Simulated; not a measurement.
## WS2, first-principles data

WS2:
```xyz
6
Lattice="6.5150 1.5930 0.0000 -6.5150 1.5930 0.0000 -2.1740 0.0000 5.2451" Properties=species:S:1:pos:R:3 pbc="T T T"
S      4.2860     1.5930     0.9223
S     -2.9352     1.5930     3.7190
S      0.7612     1.5930     1.5260
S     -6.4600     1.5930     4.3228
W     -3.9811     1.5930     1.5489
W      1.8070     1.5930     3.6962
```

Space group C2/m (No. 12); conventional cell a = 13.0299 Å, b = 3.1860 Å, c = 5.6778 Å, α = γ = 90.00°, β = 112.51°.

Method: plane-wave PAW PBEsol. Geometry: relaxed at this level of theory. Other levels are named where they apply.

**Cell and energy**

* **Volume per atom**: 18.15 Å³
* **Density**: 7.56 g/cm³
* **Formation energy from the elements (no fitted shifts)**: -0.72 eV/atom

**Electronic structure**

- Electronic character: metallic (no gap)
- Density of states at the Fermi level: 0.32 states/eV per atom (mean over ±0.08 eV)

**Magnetism**

* **Magnetic order**: non-magnetic (starting moments vanished)

The start of the workflow was typed in or built on a structure type; neither database checked (COD, Materials Project) lists it. It is not the phase usual at ambient conditions (space group No. 194). The PBEsol relaxation kept the symmetry of its start; whether a distortion lowers the energy is not shown. The workflow began spin-polarised and lost its moments. A crystal of weakly bound layers computed without a dispersion correction: the cell and the soft elastic constants depend strongly on that. The references are the lowest solids computed at this level, not always the standard phases. Spin–orbit coupling is left out wherever it is not named.

Potentials: the later of the program's two PAW sets.
